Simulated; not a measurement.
CaF₂ (fluorite, space group No. 225) under volume change, plane-wave PAW LDA, scaled uniformly.

```json
[
 {"V (Å³/atom)": "11.454", "E − E(relaxed) (meV/atom)": "38.4", "P (GPa)": "11.84", "gap on the k-mesh (eV)": "8.01"},
 {"V (Å³/atom)": "11.831", "E − E(relaxed) (meV/atom)": "16.0", "P (GPa)": "7.21", "gap on the k-mesh (eV)": "7.79"},
 {"V (Å³/atom)": "12.209", "E − E(relaxed) (meV/atom)": "3.8", "P (GPa)": "3.30", "gap on the k-mesh (eV)": "7.59"},
 {"V (Å³/atom)": "12.586", "E − E(relaxed) (meV/atom)": "0.0", "P (GPa)": "-0.01", "gap on the k-mesh (eV)": "7.40"},
 {"V (Å³/atom)": "12.964", "E − E(relaxed) (meV/atom)": "___", "P (GPa)": "___", "gap on the k-mesh (eV)": "___"},
 {"V (Å³/atom)": "13.342", "E − E(relaxed) (meV/atom)": "12.9", "P (GPa)": "-5.18", "gap on the k-mesh (eV)": "7.04"},
 {"V (Å³/atom)": "13.719", "E − E(relaxed) (meV/atom)": "___", "P (GPa)": "___", "gap on the k-mesh (eV)": "___"}
]
```

Question: Complete the blanks.

Answer: 
- 13.719, E − E(relaxed) (meV/atom): 27.6
- 13.719, P (GPa): -7.18
- 13.719, gap on the k-mesh (eV): 6.88
- 12.964, E − E(relaxed) (meV/atom): 3.4
- 12.964, P (GPa): -2.81
- 12.964, gap on the k-mesh (eV): 7.22

Question: What does a third-order Birch–Murnaghan fit give for V₀, B₀ and B′?

Answer: V₀ = 12.59 Å³/atom, B₀ = 101 GPa, B′ = 4.6.

Question: How does the gap respond to pressure near equilibrium?

Answer: dE_g/d ln V ≈ -6.2 eV, so dE_g/dP = −(dE_g/d ln V)/B₀ ≈ 62 meV/GPa (for the gap sampled on this mesh).

Space group Fm-3m (fluorite). Symmetry was held in the LDA relaxation.

Potentials: the earlier of the program's two PAW sets. The files were generated under PBE; for other functionals the program regenerates the frozen cores, and for LDA and PBEsol the local potential too.
